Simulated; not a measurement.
AlRu (rock salt), relaxed and computed with several functionals (plane waves, PAW).

```csv
functional,a (Å),ΔH_f (eV/atom),B₀ by P(V) fit (GPa)
PBEsol,4.930,0.22,156
PBE,4.982,0.15,144
r²SCAN,4.937,0.16,155
```

Typed or built starts, not in the databases checked: AlRu, rock salt. Unstable at this level: AlRu, rock salt with PBEsol; AlRu, rock salt with r²SCAN. All cells were relaxed under the symmetry of their starts (and spin orders); stability against distortions was not tested throughout. Named crystals with no word on spin ran without spin polarisation. Spin–orbit coupling is left out wherever it is not named.

Potentials: the earlier of the program's two PAW sets. The files were generated under PBE; for other functionals the program regenerates the frozen cores, and for LDA and PBEsol the local potential too.

The program is a plane-wave DFT code.

Formation energies count from the lowest solids of the elements computed at the same level, not from gases.
